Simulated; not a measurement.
Zn5S3O2 and its competing phases

Computed with an electronic-structure code, DFT PBE, scalar-relativistic, plane waves, PAW. All cells share a 420 eV cutoff and Γ-centred k meshes spaced at most about 0.3 Å⁻¹ (2π included). No spin polarisation.

Formation energies are uncorrected and refer to the elements' standard structures at the same level (O₂ as a molecule).

All energies are static (0 K, no zero-point motion). The reference form of S is held partly by dispersion forces, which this level lacks.

The competitors are the elements and 13 reference phases of this chemical system (from databases or known types, among them S3O4, S8O, SO2, SO3, SO4, Zn3S2O9, Zn5O12, ZnO), relaxed at the same level; other known phases may be missing.

The candidate was reached from: S and O ordered on zinc blende sites.

```yaml
crystal:
  lattice:
    - [-1.82473, 1.82473, 12.49371]
    - [1.82473, -1.82473, 12.49371]
    - [1.82473, 1.82473, -12.49371]
  atoms:
    - { symbol: Zn, position: [0.69309, 0.69309, 0.00000] }
    - { symbol: Zn, position: [0.11451, 0.11451, 0.00000] }
    - { symbol: Zn, position: [0.50000, 0.50000, 0.00000] }
    - { symbol: Zn, position: [0.88549, 0.88549, 0.00000] }
    - { symbol: Zn, position: [0.30691, 0.30691, 0.00000] }
    - { symbol: S, position: [0.05731, 0.55731, 0.50000] }
    - { symbol: S, position: [0.44269, 0.94269, 0.50000] }
    - { symbol: S, position: [0.25000, 0.75000, 0.50000] }
    - { symbol: O, position: [0.84628, 0.34628, 0.50000] }
    - { symbol: O, position: [0.65372, 0.15372, 0.50000] }
```

**Question.** Where does it stand against these competitors?

**Answer.** Not stable. Its formation energy is -0.974 eV/atom. The lowest competing mixture at this composition is this:

```csv
phase,space group,source,share of atoms,ΔE_f (eV/atom)
ZnO,P6_3mc (No. 186),COD,0.4000,-1.424
ZnS,F-43m (No. 216),COD,0.6000,-0.822
```

The mixture lies at -1.063 eV/atom, and the candidate lies 89 meV/atom above it. The candidate matches no cell in the subsets of the Crystallography Open Database and the Materials Project at hand. It is metastable at best. Whether it is a true minimum wasn't tested by phonons.
